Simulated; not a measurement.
Mo2CCl2:
```
CELL_PARAMETERS angstrom
      3.11041     0.00000     0.00000
     -1.55520     2.69369     0.00000
      0.00000     0.00000    38.00000
ATOMIC_POSITIONS crystal
  Cl 0.00000 0.00000 0.42081
  Mo 0.66667 0.33333 0.46962
  C  0.00000 0.00000 0.50000
  Mo 0.33333 0.66667 0.53038
  Cl 0.00000 0.00000 0.57919
```
The layer is periodic in x and y and isolated along z.

Relaxed with r²SCAN+D4. Special points in fractions of this cell's reciprocal vectors: Γ (0.000, 0.000, 0.000); M (0.500, 0.000, 0.000); K (0.333, 0.333, 0.000).

Question: List the band energies nearest the Fermi level at these points for r²SCAN+D4 with spin–orbit coupling (plane waves, PAW).

Answer: In eV from the Fermi level; about four levels below and three above (degenerate sets whole), none deeper than 8.9 eV; points with the same levels are listed once.

| k | below | above |
|---|---|---|
| Γ | -0.57 -0.57 -0.47 -0.47 | 1.27 1.27 1.29 1.29 |
| M | -3.65 -3.65 -3.50 -3.50 | 0.77 0.77 1.06 1.06 |
| K | -1.78 -1.78 -1.68 -1.68 | 0.55 0.55 0.75 0.75 0.76 0.76 |

Space group P-3m1 (M2XT2 MXene (hcp sites)-type). The layer was typed in or built on a layer type; whether it exists free-standing was not checked. The cell was relaxed with r²SCAN+D4 under the symmetry of its start; whether a distortion lowers the energy is not shown. No spin polarisation was allowed.

Potentials: the later of the program's two PAW sets.
